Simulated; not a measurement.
MoPt:
```xyz
2
Lattice="2.6998 0.0000 0.0000 0.0000 2.6998 0.0000 0.0000 0.0000 4.0898" Properties=species:S:1:pos:R:3 pbc="T T T"
Pt     0.0000     0.0000     0.0000
Mo     1.3499     1.3499     2.0449
```

Relaxed with PBEsol. Special points in fractions of this cell's reciprocal vectors: Γ (0.000, 0.000, 0.000); X (0.000, 0.500, 0.000); M (0.500, 0.500, 0.000); Z (0.000, 0.000, 0.500); R (0.000, 0.500, 0.500); A (0.500, 0.500, 0.500).

Question: List the band energies nearest the Fermi level at these points for the unnamed program at the PBEsol level (PAW).

Answer: In eV from the Fermi level; about four levels below and three above (degenerate sets whole), none deeper than 8.9 eV; … stands for higher levels left out; points with the same levels are listed once.

| k | below | above |
|---|---|---|
| Γ | -3.39 -3.39 -3.10 -1.39 -1.01 | 1.47 2.64 2.64 |
| X | -3.54 -3.20 -2.76 -2.34 | 0.06 1.51 1.99 |
| M | -7.39 -6.95 -6.68 -6.68 | 0.20 0.22 1.80 1.80 |
| Z | -2.65 -2.65 -1.41 -1.30 | 0.82 0.82 … |
| R | -3.66 -3.14 -2.43 -0.53 | 0.44 0.44 1.43 |
| A | -4.99 -3.14 -3.14 -3.01 | 0.20 0.68 4.88 |

Space group P4/mmm (L1₀ or tetragonal B2). The start of the workflow was typed in or built on a structure type; neither database checked (COD, Materials Project) lists it. Its standing as an ambient phase is unchecked. The cell was relaxed with PBEsol under the symmetry of its start; of distortions, only those at the zone centre were tested. No spin polarisation was allowed. Spin–orbit coupling is left out wherever it is not named.

Potentials: the earlier of the program's two PAW sets. The files were generated under PBE; for other functionals the program regenerates the frozen cores, and for LDA and PBEsol the local potential too.
